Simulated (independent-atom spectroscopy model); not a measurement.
**Microprobe k-ratios of Cs₂Se₅**

Material: Cs₂Se₅, density 4.231 g/cm³ (from a DFT-relaxed cell). Simulated microprobe data: single-scattering Monte Carlo (8000 tracks, Dirac elastic cross sections, Joy-Luo stopping), k-ratios against notional pure-element standards, absorption on the way out, no fluorescence or Coster-Kronig feeding. H to Be give no line.

Beam 15 keV at normal incidence, take-off angle 40°.

```csv
line,mass share (%),k-ratio,k / mass fraction,escaping fraction,mean depth (nm)
Cs Lα,40.2,0.377,0.94,0.91,360
Se Lα,59.8,0.424,0.71,0.51,430
```

Run: 0.59 s of CPU time on 1 thread of Intel(R) Xeon(R) Processor @ 2.60GHz (shared host), peak memory 0.87 GiB. The time includes the standards where they had not yet been cached.
